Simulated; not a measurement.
Input:

Input:
```yaml
crystal:
  lattice:
    - [0.0, 3.205, 3.205]
    - [3.205, 0.0, 3.205]
    - [3.205, 3.205, 0.0]
  atoms:
    - { symbol: Cd, position: [0.0, 0.0, 0.0] }
    - { symbol: Te, position: [0.5, 0.5, 0.5] }
kpoints:
  mp_grid: { grid: [7, 7, 7] }
basis: { xc_grid: 2 }
hamiltonian:
  xc: pbe
  pseudopotentials: { paw: { folder: ./paw }, kind: paw }
scf:
  occupations: { method: gaussian, width: 0.05 }
relax:
  f_tol: 0.02
  max_steps: 150
  cell: {}
output: { eigenvalues: true }
```

Output (shortened):

```
Pseudopotential: Cd, paw, valence charge 20
Pseudopotential: Te, paw, valence charge 16
Functional definition: PBE
Crystal: 2 atoms, lattice volume = 65.844 Å³
Basis set: ecut = 420 eV, 1243 PW (Γ), exchange–correlation on 64×64×64 points (8 copies of the dense FFT grid, shifted against one another)
Bands: 22, of which v1, the nominal top of the filled ones, is band 18 counted from 1 (17 counted from 0)
Symmetry: 48 space group operations
Space group: Fm-3m (ITA 225), of the structure as read, at distance tolerance 4.0e-5 Å
k-points: 20 of 343
SCF iter   1: F=—  HF=-15235.065852 eV  |F-HF|=—  |Δ(HF+E_count)|=         —  Δρ=2.20e-2  dr2=2.19e-1  ethr=3.10e-3  ⟨swp⟩=6.5  Hψ=2141  notcnv=0
preconditioner: auto → LDOS
SCF iter   2: F=—  HF=-15235.036261 eV  |F-HF|=—  |Δ(HF+E_count)|=   2.96e-2  Δρ=1.13e-2  dr2=4.64e-2  ethr=6.08e-4  ⟨swp⟩=2.9  Hψ=1085  notcnv=0
SCF iter   3: F=—  HF=-15235.012498 eV  |F-HF|=—  |Δ(HF+E_count)|=   2.38e-2  Δρ=1.99e-3  dr2=1.72e-3  ethr=1.29e-4  ⟨swp⟩=2.0  Hψ=880  notcnv=0
SCF iter   4: F=—  HF=-15235.013376 eV  |F-HF|=—  |Δ(HF+E_count)|=   8.77e-4  Δρ=4.26e-4  dr2=1.27e-4  ethr=4.78e-6  ⟨swp⟩=2.0  Hψ=783  notcnv=0
SCF iter   5: F=—  HF=-15235.013417 eV  |F-HF|=—  |Δ(HF+E_count)|=   4.09e-5  Δρ=1.65e-4  dr2=9.78e-6  ethr=3.52e-7  ⟨swp⟩=2.0  Hψ=726  notcnv=0
SCF iter   6: F=—  HF=-15235.013422 eV  |F-HF|=—  |Δ(HF+E_count)|=   5.72e-6  Δρ=2.89e-5  dr2=7.12e-7  ethr=2.72e-8  ⟨swp⟩=2.0  Hψ=793  notcnv=0
SCF iter   7: F=-15235.013422 eV  HF=-15235.013422 eV  |F-HF|=1.90e-9  |Δ(HF+E_count)|=   4.12e-8  Δρ=2.69e-6  dr2=5.24e-9  ethr=2.78e-10  ⟨swp⟩=8.0  Hψ=2089  notcnv=0
SCF 1 converged in 7 iterations: F = -15235.013422 eV  dr2 = 5.24e-9
relax step   1: F+E_penalty+E_count = -15235.01342233 eV  Δ(F+E_penalty+E_count) = +0.000e0 eV  max|allowed force component| = 0.0 eV/Å  Δτ_max = 0.0000 Å  P = -4.487 GPa  Ω = 65.844 Å³  (7 SCF iters, dr2 threshold 1.00e-7 eV, accepted)
Crystal: 2 atoms, lattice volume = 57.466 Å³
Basis set: ecut = 420 eV, 1139 PW (Γ), exchange–correlation on 64×64×64 points (8 copies of the dense FFT grid, shifted against one another)
iter 1 solved again at ethr=4.28e-6 eV; its pass at ethr=3.10e-3 eV (dr2=1.54e-3 eV) is discarded
SCF iter   1: F=—  HF=-15235.148614 eV  |F-HF|=—  |Δ(HF+E_count)|=         —  Δρ=2.13e-3  dr2=1.56e-3  ethr=4.28e-6  ⟨swp⟩=2.0  Hψ=3044  notcnv=0
preconditioner: auto → LDOS
SCF iter   2: F=—  HF=-15235.149237 eV  |F-HF|=—  |Δ(HF+E_count)|=   6.23e-4  Δρ=4.99e-4  dr2=1.77e-4  ethr=4.28e-6  ⟨swp⟩=2.2  Hψ=576  notcnv=0
SCF iter   3: F=—  HF=-15235.149259 eV  |F-HF|=—  |Δ(HF+E_count)|=   2.15e-5  Δρ=2.52e-4  dr2=2.32e-5  ethr=4.91e-7  ⟨swp⟩=2.0  Hψ=722  notcnv=0
SCF iter   4: F=—  HF=-15235.149255 eV  |F-HF|=—  |Δ(HF+E_count)|=   3.53e-6  Δρ=7.62e-5  dr2=3.24e-6  ethr=6.44e-8  ⟨swp⟩=2.0  Hψ=806  notcnv=0
SCF iter   5: F=—  HF=-15235.149255 eV  |F-HF|=—  |Δ(HF+E_count)|=   3.74e-7  Δρ=1.77e-5  dr2=3.06e-7  ethr=9.01e-9  ⟨swp⟩=2.9  Hψ=784  notcnv=0
SCF iter   6: F=-15235.149255 eV  HF=-15235.149255 eV  |F-HF|=6.22e-9  |Δ(HF+E_count)|=   4.69e-8  Δρ=4.68e-6  dr2=9.89e-9  ethr=5.56e-10  ⟨swp⟩=6.9  Hψ=1841  notcnv=0
SCF 2 converged in 6 iterations: F = -15235.149255 eV  dr2 = 9.89e-9
relax step   2: F+E_penalty+E_count = -15235.14925489 eV  Δ(F+E_penalty+E_count) = -1.358e-1 eV  max|allowed force component| = 0.0 eV/Å  Δτ_max = 0.0000 Å  P = +0.006 GPa  Ω = 57.466 Å³  energy of the carried Pulay correction = +1.440e-3 eV  (6 SCF iters, …
Crystal: 2 atoms, lattice volume = 57.466 Å³
Basis set: ecut = 420 eV, 1139 PW (Γ), exchange–correlation on 60×60×60 points (8 copies of the dense FFT grid, shifted against one another)
iter 1 solved again at ethr=1.33e-7 eV; its pass at ethr=3.10e-3 eV (dr2=4.79e-5 eV) is discarded
SCF iter   1: F=—  HF=-15235.147972 eV  |F-HF|=—  |Δ(HF+E_count)|=         —  Δρ=1.80e-4  dr2=3.22e-6  ethr=1.33e-7  ⟨swp⟩=3.9  Hψ=3364  notcnv=0
preconditioner: auto → LDOS
SCF iter   2: F=—  HF=-15235.147968 eV  |F-HF|=—  |Δ(HF+E_count)|=   4.67e-6  Δρ=9.20e-5  dr2=2.94e-6  ethr=8.95e-9  ⟨swp⟩=2.0  Hψ=802  notcnv=0
SCF iter   3: F=—  HF=-15235.147966 eV  |F-HF|=—  |Δ(HF+E_count)|=   1.43e-6  Δρ=1.22e-5  dr2=7.11e-8  ethr=8.16e-9  ⟨swp⟩=2.0  Hψ=747  notcnv=0
SCF iter   4: F=—  HF=-15235.147966 eV  |F-HF|=—  |Δ(HF+E_count)|=   6.40e-9  Δρ=3.86e-6  dr2=1.12e-8  ethr=1.98e-10  ⟨swp⟩=2.9  Hψ=788  notcnv=0
SCF iter   5: F=—  HF=-15235.147966 eV  |F-HF|=—  |Δ(HF+E_count)|=   2.66e-9  Δρ=7.45e-7  dr2=4.20e-10  ethr=3.10e-11  ⟨swp⟩=2.0  Hψ=595  notcnv=0
SCF iter   6: F=-15235.147966 eV  HF=-15235.147966 eV  |F-HF|=0.00e0  |Δ(HF+E_count)|=  1.02e-10  Δρ=1.25e-7  dr2=4.75e-12  ethr=1.00e-12  ⟨swp⟩=6.0  Hψ=2592  notcnv=0
SCF 3 converged in 6 iterations: F = -15235.147966 eV  dr2 = 4.75e-12
relax step   3: F+E_penalty+E_count = -15235.14796609 eV  Δ(F+E_penalty+E_count) = +1.289e-3 eV  max|allowed force component| = 0.0 eV/Å  Δτ_max = 0.0000 Å  P = -0.005 GPa  Ω = 57.466 Å³  stress off target by 4.70e-3 GPa  SCF on the basis re-selected at this …
basis re-selected at this cell: Δ(F+E_penalty+E_count) = +1.289e-3 eV, ΔP = -0.011 GPa vs the last step
the relaxation is at rest under the 48 symmetry operations that the run kept from its start: a minimum is not shown …
SCF converged after 6 iterations
Free energy (F): -15235.147966 eV
Harris-Foulkes:  -15235.147966 eV  (|F-HF|=0.00e0)
Internal energy: -15235.145092 eV  (E = F + TS)
E sigma→0 (E₀):  -15235.146529 eV
Entropy (-TS):   -0.002875 eV (-1.437 meV/atom)
Fermi energy:    9.901544 eV
--- Per-component energies (eV) ---
  E_band       = -707.651214
  E_kinetic    = 612.181748
  E_local      = -5004.056352  (includes V_loc(G=0)·N_el)
  E_nonlocal   = 186.246173
  E_hartree    = 2375.171969
  E_xc         = -278.522275
  E_vxc        = -297.381504  (∫ρ·V_xc dr)
  E_paw        = -8771.403612  (= ΣΔE_a)
  E_vpaw       = -954.985709  (= ΣTr[D̂ρ^β])
  E_aug_tail   = 0.000397  (compensation charges beyond the density's cutoff)
  E_ewald      = -4354.763140
  E_smearing   = -0.002875  (= −TS)
  E_closure    = 0.000000  (closes the sum)
  Σ components = -15235.147966   (vs F -15235.147966, Δ=0.00e0)
  [band-id]    e_kinetic+e_local+e_nonlocal+2·e_hartree+e_vxc+e_vpaw+e_augmentation_tail = -707.651309   (vs E_band -707.651214, Δ=-9.47e-5)
--- Forces (eV/Å), atoms counted from 1 ---
  atom   1  Cd     0.00000000     0.00000000     0.00000000
  atom   2  Te     0.00000000     0.00000000     0.00000000
  max |Σ_I F_I| component: 0.0 eV/Å
--- Stress (GPa, compression-positive) ---
       -0.004702       0.000000       0.000000
        0.000000      -0.004702       0.000000
        0.000000       0.000000      -0.004702
  P = ⅓ Tr σ = -0.0047 GPa (-0.047 kbar)
--- Band table (eV; the first three rows and the last of 20) ---
  k-point 0: bands = ["-92.4239", "-53.4807", "-53.4807", "-53.4807", "-26.2821", "-26.2821", "-26.2778", "-26.2778", "-26.2778", "-1.6365", "1.6208", "1.6208", "1.6592", "1.6592", "1.6592", "9.4363", "9.4363", "9.4363", "10.1791", "17.0489", "17.0489", "17.0489"]
  k-point 1: bands = ["-92.4239", "-53.4808", "-53.4807", "-53.4807", "-26.2820", "-26.2820", "-26.2778", "-26.2777", "-26.2777", "-1.4801", "1.5955", "1.5955", "1.6529", "1.6722", "1.6722", "7.7809", "9.4981", "9.4981", "11.6721", "15.8090", "16.2403", "16.2403"]
  k-point 2: bands = ["-92.4239", "-53.4809", "-53.4808", "-53.4808", "-26.2819", "-26.2819", "-26.2775", "-26.2772", "-26.2772", "-1.0724", "1.5345", "1.5345", "1.6310", "1.7065", "1.7065", "6.0514", "9.6620", "9.6620", "12.6287", "14.8575", "14.8575", "14.9200"]
  k-point 19: bands = ["-92.4239", "-53.4809", "-53.4809", "-53.4808", "-26.2823", "-26.2815", "-26.2774", "-26.2769", "-26.2761", "-0.6882", "1.5551", "1.6496", "1.6890", "1.7689", "2.1967", "6.0931", "6.6162", "7.7043", "11.8599", "14.7973", "16.3434", "17.1051"]
--- Relaxed structure (2 steps of the walk, 2 accepted, 1 SCFs on fresh bases) ---
  F+E_penalty+E_count = -15235.14796609 eV   max|allowed force component| = 0.0 eV/Å   (the final SCF, on the basis selected at the relaxed cell)
  cell:  # Å, volume = 57.4660 Å³
    - [0.0, 3.0628592249518984, 3.0628592249518984]
    - [3.0628592249518984, 0.0, 3.0628592249518984]
    - [3.0628592249518984, 3.0628592249518984, 0.0]
  atoms:
    - { symbol: Cd, position: [0.0, 0.0, 0.0] }
    - { symbol: Te, position: [0.5, 0.5, 0.5] }
```

Cost: very roughly 5 core-seconds on shared cores.

This is a known high-pressure phase of the composition, computed here at zero pressure and temperature. The cell was relaxed with PBE under the symmetry of its start; its stability against distortions is not shown here. Spin–orbit coupling is left out wherever it is not named.

Potentials: the earlier of the program's two PAW sets.

The program is a plane-wave DFT code.
